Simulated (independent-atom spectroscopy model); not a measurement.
**X-ray reflectivity of Ta / GaAs**

Calculated: specular X-ray reflectivity by Parratt recursion with Névot-Croce roughness and Henke factors; no beam divergence or background; θ is the grazing angle of incidence, not 2θ. Photon energy 6930.3 eV; layers from the top.

```
layer  density (g/cm³)  thickness (nm)  roughness of its top (nm)
   Ta            14.75             4.9                       0.92
 GaAs             5.32       substrate                       0.56
```

(θ (°), log₁₀ R): (0.100, -0.02), (0.150, -0.03), (0.200, -0.04), (0.250, -0.05), (0.300, -0.07), (0.350, -0.10), (0.400, -0.22), (0.450, -0.32), (0.500, -0.42), (0.550, -0.54), (0.600, -0.67), (0.650, -0.82), (0.700, -0.98), (0.750, -1.15), (0.800, -1.35), (0.850, -1.56), (0.900, -1.80), (0.950, -2.07), (1.000, -2.38), (1.050, -2.76), (1.100, -3.24), (1.150, -4.02), (1.200, -5.56), (1.250, -4.10), (1.300, -3.68), (1.350, -3.50), (1.400, -3.41), (1.450, -3.38), (1.500, -3.39), (1.550, -3.43), (1.600, -3.50), (1.650, -3.59), (1.700, -3.71), (1.750, -3.84), (1.800, -3.99), (1.850, -4.15), (1.900, -4.33), (1.950, -4.53), (2.000, -4.73), (2.050, -4.91)

The reflectivity stays below one half from 0.45° on. Away from its ends the grid shows 1 minimum deeper than 0.02 in log₁₀ R, and log₁₀ R is -4.9 at 2.05°.
